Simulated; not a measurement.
Computed properties of VSi₂

VSi₂:
```xyz
9
Lattice="4.5300 0.0000 0.0000 -2.2650 3.9231 0.0000 0.0000 0.0000 6.3255" Properties=species:S:1:pos:R:3 pbc="T T T"
V     -1.1325     1.9615     1.0543
V      2.2650     0.0000     3.1628
V      1.1325     1.9615     5.2713
Si     2.2650     2.6479     3.1628
Si    -1.1607     3.2855     5.2713
Si     1.1043     0.6376     1.0543
Si     0.0000     1.2751     3.1628
Si     3.4257     0.6376     5.2713
Si     1.1607     3.2855     1.0543
```

Space group P6_222 (No. 180); conventional cell a = b = 4.5300 Å, c = 6.3255 Å, α = β = 90.00°, γ = 120.00°.

Method: plane-wave PAW r²SCAN. Geometry: relaxed at this level of theory. Other levels are named where they apply.

**Cell and energy**

```json
{
  "volume_per_atom": "12.49 Å³",
  "density": "4.75 g/cm³",
  "Formation energy from the elements (no fitted shifts)": "-464 meV/atom"
}
```

**Electronic structure**

```json
{
  "electronic_character": "metallic (no gap)",
  "Density of states at the Fermi level": "0.67 states/eV per atom (mean over ±0.08 eV)"
}
```

**Mechanics**

```json
{
  "Bulk modulus (Birch–Murnaghan fit)": "187 GPa",
  "Pressure derivative B′": "4.4",
  "Elastic constants (relaxed ions, GPa)": "C11 = 402, C12 = 55.2, C13 = 79.4, C33 = 472, C44 = 147",
  "mechanical_stability": "stable (all eigenvalues of C positive)",
  "hill_bulk_and_shear_moduli": "189 and 163 GPa",
  "Young's modulus": "380 GPa",
  "Poisson's ratio": "0.16",
  "debye_temperature_from_the_elastic_constants": "828 K"
}
```

**Phonons**

```json
{
 "highest_zone_centre_frequency": "434 cm⁻¹",
 "zone_centre_stability": "no imaginary mode at Γ"
}
```

**Charges**

```json
{
  "bader_charges": "V +0.89, Si -0.44 e"
}
```

The cell was relaxed with r²SCAN under the symmetry of its start. The run is not spin-polarised. As this level gives no gap, shear constants depend on the k-mesh and smearing (Fermi–Dirac, 0.1 eV here). As this level gives no gap, phonon frequencies hold no LO–TO term and depend on the k-mesh and smearing (Fermi–Dirac, 0.1 eV here). The references are the lowest solids computed at this level, not always the standard phases.

Potentials: the later of the program's two PAW sets.
